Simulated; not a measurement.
ScPdN2 in space group R-3m (No. 166; Sc on 3b, Pd on 3a, N on 6c), DFT-r²SCAN with PAW potentials, all energies at zero smearing, with the estimated change up to a 700 eV cutoff added, with one set of potentials and settings (totals compare only within such a set). Cell of 4 atoms (1 Sc, 1 Pd, 2 N): -9896.845 eV.

| element | reference phase | E (eV/atom) |
|---|---|---|
| Sc | P6_3/mmc, 2 atoms in the cell | -2140.5631 |
| Pd | Fm-3m, 1 atoms in the cell | -6985.7628 |
| N | Pa-3, 8 atoms in the cell | -384.8341 |

Formation energy per atom, worked out: (-9896.845 − 1×(-2140.5631) − 1×(-6985.7628) − 2×(-384.8341))/4 = -0.213 eV/atom (-21 kJ per mol of atoms), at 0 K, without zero-point energy or fitted corrections.

The start of the workflow was typed in or built on a structure type; neither database checked (COD, Materials Project) lists it. Whether it is the stable phase at ambient conditions was not checked. The cell was relaxed with r²SCAN under the symmetry of its start; whether a distortion lowers the energy is not shown. The run is not spin-polarised. The references are the lowest solids computed at this level, not always the standard phases (solids in place of the gases).

Potentials: the earlier of the program's two PAW sets. The files were generated under PBE; for other functionals the program regenerates the frozen cores, and for LDA and PBEsol the local potential too.
